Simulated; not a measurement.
**How far is this TiB4 from the hull?**

All numbers below come from DFT PBE+D3(BJ), scalar-relativistic, plane waves, PAW. Settings: cutoff 420 eV, Γ-centred meshes spaced at most about 0.3 Å⁻¹, and about 0.25 Å⁻¹ or finer for metals (2π included), Gaussian smearing. No spin polarisation.

Energies over the elements count from the elements' standard structures at the same level, with no fitted energy shifts.

All energies are static (0 K, no zero-point motion).

The competitors are the elements and 3 reference phases of this chemical system (from databases or known types: Ti3B4, TiB, TiB2), relaxed at the same level; other known phases may be missing.

The candidate was reached from: a relaxed cell, shaken at random and relaxed again.

```cif
data_structure
_symmetry_space_group_name_H-M 'C2/m'
_symmetry_Int_Tables_number 12
_cell_length_a 3.0391
_cell_length_b 5.1831
_cell_length_c 4.8880
_cell_angle_alpha 90.000
_cell_angle_beta 96.262
_cell_angle_gamma 90.000
_cell_volume 76.54
loop_
_atom_site_label
_atom_site_type_symbol
_atom_site_symmetry_multiplicity
_atom_site_Wyckoff_symbol
_atom_site_fract_x
_atom_site_fract_y
_atom_site_fract_z
_atom_site_occupancy
Ti1 Ti 2 a 0.00000 0.00000 0.00000 1
B1 B 8 j 0.41084 0.83023 0.67157 1
```

Q: Where does it stand against these competitors?

A: Not stable. Its formation energy is -0.561 eV/atom. The lowest competing mixture at this composition is this:

| phase | space group | source | share of atoms | ΔE_f (eV/atom) |
| --- | --- | --- | --- | --- |
| B | - | element | 0.4000 | 0.000 |
| TiB2 | P6/mmm (No. 191) | Materials Project | 0.6000 | -1.148 |

The mixture lies at -0.689 eV/atom, and the candidate lies 128 meV/atom above it (127 meV/atom from unrounded values). The candidate matches no cell in the subsets of the Crystallography Open Database and the Materials Project at hand. It is metastable at best. Checks: no imaginary mode at Γ (other wave vectors untested). It holds B–B nets (shortest 1.73 Å).
